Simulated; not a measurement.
**antiNiAs-structured AcP**

Level of theory: DFT, PBE, scalar-relativistic, no spin polarisation; plane waves to 600 eV with PAW datasets, Γ-centred 10×10×6 mesh, 0.05 eV Gaussian smearing; PAW files: the program's generated set soft_2.

```cif
data_structure
_symmetry_space_group_name_H-M 'P6_3/mmc'
_symmetry_Int_Tables_number 194
_cell_length_a 4.3270
_cell_length_b 4.3270
_cell_length_c 7.5547
_cell_angle_alpha 90.000
_cell_angle_beta 90.000
_cell_angle_gamma 120.000
_cell_volume 122.50
loop_
_atom_site_label
_atom_site_type_symbol
_atom_site_symmetry_multiplicity
_atom_site_Wyckoff_symbol
_atom_site_fract_x
_atom_site_fract_y
_atom_site_fract_z
_atom_site_occupancy
Ac1 Ac 2 c 0.33333 0.66667 0.25000 1
P1 P 2 a 0.00000 0.00000 0.00000 1
```

The cell came from substitution into a structure type; whether the compound takes it is for experiment to say.

The cell above was scaled in volume, and shape and atoms were relaxed at each volume within its symmetry. Energies are counted from the cell above.

Cell and atoms are those of this level's equilibrium.

| V (Å³/atom) | ΔE (meV/atom) | P from the stress (GPa) |
| --- | --- | --- |
| 28.940 | 20.29 | 4.05 |
| 29.399 | 10.45 | 2.83 |
| 30.012 | 2.52 | 1.35 |
| 30.624 | 0.00 | 0.00 |
| 31.237 | 2.39 | -1.23 |
| 31.849 | 9.18 | -2.32 |
| 32.768 | 26.77 | -3.78 |
| 33.687 | 52.12 | -5.03 |

Question: Do the energies and the pressures agree? Compare −ΔE/ΔV between neighbouring points (1 meV/Å³ = 0.1602 GPa) with the mean of their pressures.

Answer: 
| interval (Å³/atom) | −ΔE/ΔV (GPa) | mean P (GPa) |
| --- | --- | --- |
| 28.94 to 29.40 | 3.4 | 3.4 |
| 29.40 to 30.01 | 2.1 | 2.1 |
| 30.01 to 30.62 | 0.7 | 0.7 |
| 30.62 to 31.24 | -0.6 | -0.6 |
| 31.24 to 31.85 | -1.8 | -1.8 |
| 31.85 to 32.77 | -3.1 | -3.0 |
| 32.77 to 33.69 | -4.4 | -4.4 |
They differ by 0.02 GPa at most.

Question: What do the two routes give for V0, B0 and B0′?

Answer: A third-order Birch–Murnaghan fit of the energies: V0 = 30.62 Å³/atom, B0 = 64 GPa, B0′ = 4.0. A polynomial of P in ln V, with B = −dP/d ln V at P = 0: V0 = 30.62 Å³/atom, B0 = 64 GPa, B0′ = 4.0.

B0·V0 = 63.9 GPa × 30.62 Å³ = 12.22 eV/atom sets the scale: near the minimum ΔE ≈ ½ B0 V0 x², with x = V/V0 − 1, and a pressure of 0.6 GPa squeezes the volume by about 1 %. At the ends of the curve: x = −5.5 % predicts 18.5 meV/atom and the run gives 20.3; x = +10.0 % predicts 61.2 meV/atom and the run gives 52.1. The lopsidedness is anharmonic: atoms resist being pushed together more than being pulled apart.

Spin–orbit coupling, which matters for such heavy elements, is left out. The run is a metal.

Wall-clock times with 4 atoms in the input, where recorded: PBE fixed-volume relaxation (7 runs), 24 to 54 s each; PBE single point, 67 s. They ran on 2 threads of Arm Neoverse V1. Launch command: `dft run input.yaml --threads 2 --pin off --max-ram 3072MiB --backend cpu --events-out ev --progress --plain --runs-dir out`. The times give a sense of scale, and aren't a controlled comparison. The hosts were shared, so the times are rough. The program was a development build.
